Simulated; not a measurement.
SiRh in space group Pnma (No. 62; Si on 4c, Rh on 4c) under volume change, the unnamed program at the PBEsol level (PAW), shape and atoms relaxed at each volume.

```
V (Å³/atom)  E − E(relaxed) (meV/atom)     P (GPa)
-----------  -------------------------  ----------
12.279                      (withheld)  (withheld)
12.684                            35.3       14.61
13.088                             8.4        6.85
13.493                             0.0        0.00
13.898                      (withheld)  (withheld)
14.303                            28.4      -10.63
14.708                            60.5      -14.60
```

Problem. What belongs in the gaps?

Solution. 
- 12.279, E − E(relaxed) (meV/atom): 83.4
- 12.279, P (GPa): 23.84
- 13.898, E − E(relaxed) (meV/atom): 7.5
- 13.898, P (GPa): -5.78

Problem. What does a third-order Birch–Murnaghan fit give for V₀, B₀ and B′?

Solution. V₀ = 13.49 Å³/atom, B₀ = 206 GPa, B′ = 4.4.

The first step of the workflow began from a Materials Project structure, measured or hypothetical; the Crystallography Open Database copy checked does not list it. COD files the formula under space group No. 14, so this cell is another polymorph or a model. Whether it is the stable phase at ambient conditions was not checked. The PBEsol relaxation kept the symmetry of its start; whether a distortion lowers the energy is not shown. No spin polarisation was allowed. Spin–orbit coupling is left out wherever it is not named.

Potentials: the later of the program's two PAW sets.
